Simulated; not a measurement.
**From formation energies to a reaction energy: La2Zr2O**

Level of theory: DFT PBE, scalar-relativistic, plane waves, PAW. All cells share a 420 eV cutoff and Γ-centred k meshes spaced at most about 0.3 Å⁻¹ (about 0.25 or finer for metals, 2π included). No spin polarisation.

The zero of energy is the elements' standard structures at the same level (O₂ as a molecule); no fitted shifts are applied.

These are static total energies at zero pressure.

A trial structure of La2Zr2O (reached from: Sr2ZnAs2 type (P-6m2); relaxed: space group P-6m2 (No. 187), a = 3.558 Å, c = 11.998 Å) has a formation energy of -0.726 eV/atom. At its composition the lowest mixture among the elements and 9 reference phases computed alike (others may be missing) consists of these:

```json
{"phase": "La (solid)", "source": "element", "ΔE_f (eV/atom)": "0.000"}
{"phase": "Zr (solid)", "source": "element", "ΔE_f (eV/atom)": "-0.001"}
{"phase": "La2O3 (Ia-3)", "source": "COD", "ΔE_f (eV/atom)": "-3.419"}
```

The lowest database cell of Zr (-0.001) lies slightly below the reference, hence the non-zero entry.

**Question.** Write the balanced decomposition and find its energy per atom, per formula unit and per mole of formula units.

**Answer.** Balancing La, Zr and O gives 3 La2Zr2O → 4 La + 6 Zr + La2O3. The left side holds 15 atoms, and the products take 4/15 (La), 6/15 (Zr) and 5/15 (La2O3) of them. The mixture therefore lies at 4/15 × (0.000) + 6/15 × (-0.001) + 5/15 × (-3.419) = -1.140 eV/atom. The reaction energy is -1.140 − (-0.726) = -0.414 eV/atom. Times 5 atoms that is -2.070 eV per La2Zr2O, and times 96.485 it is -200 kJ per mole of La2Zr2O. Decomposition is downhill, so the trial structure is unstable against this mixture.
